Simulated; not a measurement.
This cell of Mg₂Si (antifluorite type, space group Fm-3m) is off equilibrium:

```
CELL_PARAMETERS angstrom
      0.00000     3.16274     3.16274
      3.16274     0.00000     3.16274
      3.16274     3.16274     0.00000
ATOMIC_POSITIONS crystal
  Si 0.00000 0.00000 0.00000
  Mg 0.31482 0.25000 0.18518
  Mg 0.75000 0.75000 0.75000
```

Method: PBEsol (plane waves to 420 eV, PAW, scalar-relativistic). k mesh 10×10×10 (Γ-centred), Fermi-Dirac smearing 0.05 eV. The energy includes the smearing's −TS. Compression counts positive. As the smearing reaches across the gap at some points, energies and forces of such displacements shift with the k mesh and the smearing. Mg2Si was relaxed with its symmetry unable to fall. The PAW data are the program's earlier set.

Q: What forces act on the atoms (eV/Å, Cartesian)?

A: 
| atom | Fx | Fy | Fz |
|---|---|---|---|
| Si1 | -0.572 | 0.356 | 0.572 |
| Mg2 | 0.921 | -0.354 | -0.921 |
| Mg3 | -0.349 | -0.002 | 0.349 |

Q: What is the stress tensor (GPa)?

A: 
```
    1.2     -1.2     -0.5
   -1.2      0.7      1.2
   -0.5      1.2      1.2
```
The pressure, a third of the trace, is 1.0 GPa.

Q: In it atom 2 sits (-0.205, 0.000, 0.205) Å away from its relaxed site. What is its energy relative to the relaxed cell?

A: 185 meV/cell.

(For displaced atoms, the force is minus the slope of the energy, and its curvature is a force constant, which sets phonon frequencies.)
